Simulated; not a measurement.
SrTe (rock salt, Fm-3m) at seven volumes, plane-wave PAW r²SCAN, scaled uniformly. One row is withheld.

```
V (Å³/atom)  P (GPa)
-----------  -------
34.301          4.02
35.432          2.47
36.563          1.14
37.694          0.00
38.824         -0.97
39.955         -1.80
41.086             ?
```

### Question
Fit the shown pressures and predict the withheld one.

### Answer
P = (3/2)B₀(x^(7/2) − x^(5/2))[1 + (3/4)(B′ − 4)(x − 1)] with x = (V₀/V)^(2/3). Least squares on the six rows gives V₀ = 37.697 Å³/atom, B₀ = 35.0 GPa, B′ = 4.17. At V = 41.086, x = 0.9442 and P = -2.52 GPa. The run itself gave -2.51 GPa.

Symmetry was held in the r²SCAN relaxation. Scalar-relativistic: spin–orbit coupling is off unless named, which matters more the heavier the elements.

Potentials: the later of the program's two PAW sets.
